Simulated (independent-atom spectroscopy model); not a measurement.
BiSb: neutron scattering length density

Material: BiSb, density 8.047 g/cm³ (from a DFT-relaxed cell). Calculated from tabulated bound coherent scattering lengths (real part) and cross sections, with absorption scaled as 1/v; nuclear scattering only.

Wavelength 1.54 Å.

* Scattering length density: 2.07 × 10⁻⁶ Å⁻²
* Critical q: 0.0102 Å⁻¹
* Absorption coefficient: 0.0620 cm⁻¹
* Incoherent coefficient: 0.000123 cm⁻¹
* N × coherent cross section (no crystal structure): 0.191 cm⁻¹
* 1/e length, absorption and incoherent: 161 mm
* X-ray scattering length density at Cu Kα (rₑNΣf₁, Henke): 53.8 × 10⁻⁶ Å⁻²
